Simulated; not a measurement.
**Question.** NbN in space group P-6m2 (No. 187; Nb on 1f, N on 1c) is relaxed with DFT-PBE with PAW potentials. What lattice parameters of the conventional cell result?

**Answer.** a = 2.961 Å, c = 2.882 Å.

**Question.** Is it a metal or does it have a gap at this level?

**Answer.** No gap at this level.

The workflow started from a Materials Project entry (that database holds measured and hypothetical structures alike); the Crystallography Open Database files this formula in space group No. 187, but the cells were not matched. It is not the phase usual at ambient conditions (space group No. 225). Symmetry was held in the PBE relaxation; of distortions, only those at the zone centre were tested. The run is not spin-polarised. Spin–orbit coupling is left out wherever it is not named.

Potentials: the later of the program's two PAW sets.
